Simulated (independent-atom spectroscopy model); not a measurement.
## X-ray reflectivity of SnO₂ / Si

Simulated: specular X-ray reflectivity by Parratt recursion with Névot-Croce roughness and Henke factors; no beam divergence or background; θ is the grazing angle of incidence, not 2θ. Photon energy 10000 eV; layers from the top.

```
layer  density (g/cm³)  thickness (nm)  roughness of its top (nm)
 SnO₂             6.86            2.26                       0.32
   Si             2.33       substrate                       0.72
```

```tsv
θ (°)	log₁₀ R
0.1	-0.02
0.15	-0.04
0.2	-0.57
0.25	-0.97
0.3	-1.22
0.35	-1.42
0.4	-1.60
0.45	-1.75
0.5	-1.90
0.55	-2.04
0.6	-2.17
0.65	-2.31
0.7	-2.44
0.75	-2.57
0.8	-2.71
0.85	-2.84
0.9	-2.98
0.95	-3.12
1	-3.26
1.05	-3.40
1.1	-3.54
1.15	-3.68
1.2	-3.82
1.25	-3.95
1.3	-4.08
1.35	-4.20
1.4	-4.31
1.45	-4.40
1.5	-4.49
1.55	-4.57
1.6	-4.64
1.65	-4.70
1.7	-4.76
1.75	-4.82
1.8	-4.88
1.85	-4.93
1.9	-4.99
1.95	-5.05
2	-5.12
2.05	-5.18
2.1	-5.25
2.15	-5.32
2.2	-5.39
2.25	-5.46
2.3	-5.53
2.35	-5.60
2.4	-5.67
2.45	-5.74
2.5	-5.81
2.55	-5.89
2.6	-5.96
2.65	-6.03
2.7	-6.10
2.75	-6.17
2.8	-6.24
2.85	-6.31
2.9	-6.38
2.95	-6.45
3	-6.52
3.05	-6.59
```

The reflectivity stays below one half from 0.2° on. Away from its ends the grid shows no minima deeper than 0.02 in log₁₀ R, and log₁₀ R is -6.6 at 3.05°.
